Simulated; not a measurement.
EuAgSb in space group P6_3/mmc (No. 194; Eu on 2a, Ag on 2d, Sb on 2c), DFT-r²SCAN with PAW potentials, all energies at zero smearing, with the estimated change up to a 700 eV cutoff added, with one set of potentials and settings (totals compare only within such a set). Cell of 6 atoms (2 Eu, 2 Ag, 2 Sb): -45771.722 eV.

```
element                                reference phase  E (eV/atom)
-------  ---------------------------------------------  -----------
Eu       P6_3/mmc, 2 atoms in the cell, spin-polarised   -8780.2119
Ag                           R-3m, 3 atoms in the cell   -7603.9440
Sb                           R-3m, 2 atoms in the cell   -6499.1272
```

Formation energy per atom, worked out: (-45771.722 − 2×(-8780.2119) − 2×(-7603.9440) − 2×(-6499.1272))/6 = -0.859 eV/atom (-83 kJ per mol of atoms), at 0 K, without zero-point energy or fitted corrections.

The first step of the workflow began from a Materials Project structure, measured or hypothetical; the Crystallography Open Database files this formula in space group No. 194, but the cells were not matched. Whether it is the stable phase at ambient conditions was not checked. The r²SCAN relaxation kept the symmetry of its start; its stability against distortions is not shown here. Spin order of the final state: ferromagnetic, chosen from 2 collinear starts compared on coarse meshes (ties went to the first, and starts can fall back to one state), not a proven ground state. Caveat: open 4f shells can settle in a state that is not the lowest. Other orbital occupations within this spin state were not tried. No Hubbard U is applied. The references are the lowest solids computed at this level, not always the standard phases. Spin–orbit coupling is left out wherever it is not named.

Potentials: the later of the program's two PAW sets.
